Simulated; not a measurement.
Question: Each is relaxed and computed with an electronic-structure code at the PBEsol level (PAW). Which is the only metal?
A) HfGe2, Cmcm (Hf on 4c, Ge on 4c, Ge on 4c)
B) HfO2, fluorite
C) Ge3N4, Fd-3m (Ge on 16c, Ge on 8b, N on 32e)
D) GeSe2, I-42d (Ge on 4a, Se on 8d)

Answer: A, HfGe2, Cmcm (Hf on 4c, Ge on 4c, Ge on 4c). HfGe2: metal; Ge3N4: gap 2.12 eV; HfO2: gap 3.69 eV (direct); GeSe2: gap 1.34 eV (indirect). Not the usual ambient phase: HfO2, fluorite; Ge3N4, Fd-3m (spinel, a high-pressure phase). Standing as an ambient phase not checked: HfGe2, Cmcm (Hf on 4c, Ge on 4c, Ge on 4c); GeSe2, I-42d (Ge on 4a, Se on 8d). All cells were relaxed under the symmetry of their starts (and spin orders); stability against distortions was not tested throughout. Rows with no word on spin ran without spin polarisation. Spin–orbit coupling is left out wherever it is not named.

Potentials: the later of the program's two PAW sets.
